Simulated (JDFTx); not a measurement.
System: CaGa2(1 0 -1 0) (P6/mmm bulk; lattice of mp-992, not re-optimised at this level), 1x1 cell of 8 atoms in 8 planes (Ga outermost, slab composition Ca2Ga6), area 18.72 Å² a face, 8.7 Å between the outermost planes in a cell 24.6 Å high; k mesh 6×6×1, Fermi width 0.01 Ha, no spin polarisation. Whether this polymorph is the ambient one wasn't checked.

Profiles through the double layer of this slab, charged, in linear PCM (GLSSA13), water, 1 M NaF; PBE, GBRV ultrasoft potentials, plane waves to 20/100 Ha, a modified build of JDFTx. z is the height above the outermost atoms, φ the plane-averaged electrostatic potential energy of an electron (zero in the bulk liquid), ρ_b the bound charge of solvent and ions, s the cavity shape function (0 in the solid, 1 in the liquid).

| z (Å) | n (e/Å³) | s | φ (eV) | ρ_b (10⁻³ e/Å³) |
|---|---|---|---|---|
| 0.91 | 0.0503 | 0.03 | -1.470 | -4.98 |
| 1.36 | 0.0139 | 0.15 | -0.625 | -9.75 |
| 1.82 | 0.0037 | 0.48 | -0.120 | -8.01 |
| 2.28 | 0.0011 | 0.88 | -0.066 | -0.18 |
| 2.73 | 0.0003 | 1.00 | -0.056 | 0.31 |
| 3.19 | 0.0001 | 1.00 | -0.048 | 0.09 |
| 3.64 | 0.0000 | 1.00 | -0.042 | 0.01 |
| 4.10 | 0.0000 | 1.00 | -0.036 | -0.01 |
| 4.55 | 0.0000 | 1.00 | -0.031 | -0.01 |
| 5.01 | 0.0000 | 1.00 | -0.026 | -0.01 |
| 5.46 | 0.0000 | 1.00 | -0.023 | -0.01 |
| 5.92 | 0.0000 | 1.00 | -0.020 | -0.01 |
| 6.38 | 0.0000 | 1.00 | -0.017 | -0.01 |
| 6.83 | 0.0000 | 1.00 | -0.015 | -0.01 |
| 7.29 | 0.0000 | 1.00 | -0.013 | -0.01 |
| 7.74 | 0.0000 | 1.00 | -0.011 | -0.01 |

Problem. Is the electrode positively or negatively charged, and roughly by how much?

Solution. Positively: σ = 17.6 μC/cm² per face. The liquid's bound charge is of the opposite sign overall, and far from the surface φ decays with the screening length (3.0 Å).
